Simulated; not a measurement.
According to PBE in a plane-wave PAW code, Hf$_{6}$O in the trigonal phase (P-31m; Hf on 6k, O on 1a) relaxes to a = 5.571 Å, c = 5.131 Å. O has 6 nearest neighbours from 2.28 Å (octahedral). Against the elements it lies at -0.77 eV/atom, with no fitted shifts.

Electronic character: metallic (no gap).

The start of the workflow was typed in or built on a structure type; neither database checked (COD, Materials Project) lists it. Its standing as an ambient phase is unchecked. The cell was relaxed with PBE under the symmetry of its start; its stability against distortions is not shown here. The run is not spin-polarised. The references are the lowest solids computed at this level, not always the standard phases (solids in place of the gases). Spin–orbit coupling is left out wherever it is not named.

Potentials: the earlier of the program's two PAW sets.
